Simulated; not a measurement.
SnO2 (rutile, P4_2/mnm), the unnamed program at the PBEsol level (PAW), all energies at zero smearing, with the estimated change up to a 700 eV cutoff added, with one set of potentials and settings (totals compare only within such a set). Cell of 6 atoms (2 Sn, 4 O): -14143.253 eV.

| element | reference phase | E (eV/atom) |
|---|---|---|
| Sn | I4_1/amd, 2 atoms in the cell | -5949.8528 |
| O | C2/m, 4 atoms in the cell, spin-polarised | -558.3609 |

Formation energy per atom, worked out: (-14143.253 − 2×(-5949.8528) − 4×(-558.3609))/6 = -1.684 eV/atom (-162 kJ per mol of atoms), at 0 K, without zero-point energy or fitted corrections.

The cell was relaxed with PBEsol under the symmetry of its start. The references are the lowest solids computed at this level, not always the standard phases (solids in place of the gases). Scalar-relativistic: spin–orbit coupling is off unless named, which matters more the heavier the elements.

Potentials: the earlier of the program's two PAW sets. The files were generated under PBE; for other functionals the program regenerates the frozen cores, and for LDA and PBEsol the local potential too.
